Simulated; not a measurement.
## Is this SnBi3O stable against decomposition?

These are results of an electronic-structure code, DFT PBE, scalar-relativistic, plane waves, PAW, not measurements. All cells share a 420 eV cutoff and Γ-centred k meshes spaced at most about 0.3 Å⁻¹ (about 0.25 or finer for metals, 2π included). No spin polarisation.

Formation energies are uncorrected and refer to the elements' standard structures at the same level (O₂ as a molecule). The references include grey tin.

Temperature and zero-point effects are left out. Weakly bound directions are ill-defined at this level, which has no dispersion term (SnO P4/nmm). These runs have no spin–orbit coupling, which can matter for Bi.

The competitors are the elements and 15 reference phases of this chemical system (from databases or known types, among them Bi13O20, Bi2O3, Bi2O5, Bi3O2, Bi4O7, BiO2, Sn2O, Sn3Bi), relaxed at the same level; other known phases may be missing.

The candidate was reached from: random cell.

```
Sn Bi O
1.0
     6.73679    0.00000    0.00000
    -3.36840    5.83424    0.00000
     0.00000    0.00000    3.90595
Sn Bi O
1 3 1
Direct
  0.00000 0.00000 0.50000
  0.50000 0.00000 0.50000
  0.00000 0.50000 0.50000
  0.50000 0.50000 0.50000
  0.00000 0.00000 0.00000
```

The lowest competing mixture at this composition:

```
phase       space group   source  share of atoms  ΔE_f (eV/atom)
   Bi                 -  element          0.6000           0.000
  SnO  P4/nmm (No. 129)      COD          0.4000          -1.261
```

Q: What are the hull's energy here, the candidate's formation energy and its margin?

A: The hull lies at -0.504 eV/atom, the weighted sum of the last column. The candidate has -0.007 eV/atom, which is 0.50 eV/atom above it. The candidate matches no cell in the subsets of the Crystallography Open Database and the Materials Project at hand. The margin is far too high for a likely synthesis.
